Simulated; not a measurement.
Crystals of one structure type (rock salt), relaxed and computed with an electronic-structure code at the PBEsol level (PAW).

| crystal | a (Å) | ΔH_f (eV/atom) | spin order and moments (μB) | highest Γ mode, no LO–TO term (cm⁻¹) | B₀ by P(V) fit (GPa) |
|---|---|---|---|---|---|
| BW | 4.436 | -0.17 | not spin-polarised | 596 | 321 |
| CoW | 4.820 | 0.85 | moments vanished | 168 | 256 |
| MoW | 5.180 | 1.36 | not spin-polarised | 187 | 219 |
| AgW | ? | ? | not spin-polarised | ? | ? |
| PtW | 5.202 | 0.92 | not spin-polarised | 97 | 243 |

Question: Complete the blanks.

Answer: 
- AgW, a (Å): 5.267
- AgW, ΔH_f (eV/atom): 2.04
- AgW, highest Γ mode, no LO–TO term (cm⁻¹): 151
- AgW, B₀ by P(V) fit (GPa): 173

Typed or built starts, not in the databases checked: BW, rock salt; CoW, rock salt; MoW, rock salt; AgW, rock salt; PtW, rock salt. Began spin-polarised and lost the moments: CoW, rock salt. Unstable at this level: CoW, rock salt; MoW, rock salt; AgW, rock salt. All cells were relaxed under the symmetry of their starts (and spin orders); stability against distortions was not tested throughout. Rows with no word on spin ran without spin polarisation. Spin–orbit coupling is left out wherever it is not named.

Potentials: the earlier of the program's two PAW sets. The files were generated under PBE; for other functionals the program regenerates the frozen cores, and for LDA and PBEsol the local potential too.

Formation energies count from the lowest solids of the elements computed at the same level, not from gases.
